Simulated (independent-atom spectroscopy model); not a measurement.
Calculated thin-foil intensities (RBEB ionisation, xraylib yields and rates) for an ideal detector. Only a fixed set of main lines is modelled (Kα, Kβ; from Sc Lℓ, Lη, Lα, Lβ1-4,6,15, Lγ1-3; from Gd Mα and Mβ, which are rough), and Siegbahn partners within 80 eV are merged at their weighted mean. Lines under 0.5 % are left out. Conditions: 200 keV beam, spectrum up to 40 keV.

Q: Every element of the compound shows at least one peak. Which elements are present, and in what ratio?

```
energy (keV)  relative intensity
       0.183                12.9
       0.677               100.0
       1.041                30.5
```

In this model the signal per atom, relative to the largest, is 0.425 for the peak at 0.183, 0.821 for the peak at 0.677, 1.00 for the peak at 1.041.

A: NaBF₄. Assignments: 0.183 B Kα1,2, 0.677 F Kα1,2, 1.041 Na Kα1,2. Intensity over signal per atom gives B 12.9/0.425 ≈ 30, F 100.0/0.821 ≈ 120, Na 30.5/1.00 ≈ 30, in the ratio 1 : 4 : 1.
